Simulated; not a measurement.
## How far is PAW off for ThSi$_{2}$?

```
CELL_PARAMETERS angstrom
4.10249 0.00000 0.00000
-2.05124 3.55286 0.00000
0.00000 0.00000 4.19693
ATOMIC_POSITIONS crystal
Th 0.00000 0.00000 0.00000
Si 0.66667 0.33333 0.50000
Si 0.33333 0.66667 0.50000
```

Atoms are numbered in the order listed.

The cell is the one relaxed in the Materials Project (mp-7497), not relaxed further here; entries there can be hypothetical.

Spin–orbit coupling is left out, though it moves levels of the heavy atoms by tenths of an eV or more.

Methods: DFT, LDA, PAW with the program's default frozen-core files, scalar-relativistic; DFT, LDA, all-electron PAW with datasets made for the crystal, scalar-relativistic; DFT, LDA, all-electron LAPW, scalar-relativistic.

For PAW: a Γ-centred 9×9×8 k mesh, Fermi–Dirac smearing of 0.05 eV, cutoff 420 eV, no spin polarisation; the PAW files were made with PBE, and the program remakes their frozen cores for this functional. The crystal-made all-electron datasets (AE datasets) take a cutoff of 280 eV at this cell. LAPW targets a basis error of 1 meV/atom. The runs share mesh, smearing and spin set-up. Plane-wave (PAW) pressures include the program's estimate of the Pulay term.

Stress and pressure are positive in compression.

Spin–orbit coupling is left out, which moves gradients at and beside heavy atoms by some per cent and at worst by a factor of two.

In a metal, gradients converge slowly with the k mesh: the values move by tens of per cent from one mesh to another, at times in sign, so only the comparison on one mesh counts.

Levels count from the Fermi level.

```csv
quantity,PAW,AE datasets,LAPW
pressure (GPa),-4.53,-4.51,-4.51
stress xx (GPa),-4.27,-4.26,-4.25
stress zz (GPa),-5.06,-5.02,-5.01
highest filled level at L (eV),-0.325,-0.324,-0.324
lowest empty level at L (eV),1.709,1.715,1.715
highest filled level at Γ (eV),-1.950,-1.952,-1.952
lowest empty level at Γ (eV),0.250,0.252,0.252
highest filled level at A (eV),-0.579,-0.584,-0.584
lowest empty level at A (eV),0.147,0.147,0.146
field gradient Vzz at Th1 (10²¹ V/m²),-10.20,-10.27,–
field gradient Vzz at Si2 (10²¹ V/m²),?,?,–
```

Q: Give the missing entry: row "field gradient Vzz at Si2 (10²¹ V/m²)", column "AE datasets".

A: -2.69.

Q: Give the missing entry: row "field gradient Vzz at Si2 (10²¹ V/m²)", column "PAW".

A: -2.60.

Run times: 3 timed runs behind this (inputs of 3 atoms) took 22 to 32 s of wall time each, on one thread (processor not recorded). The program was a development build.
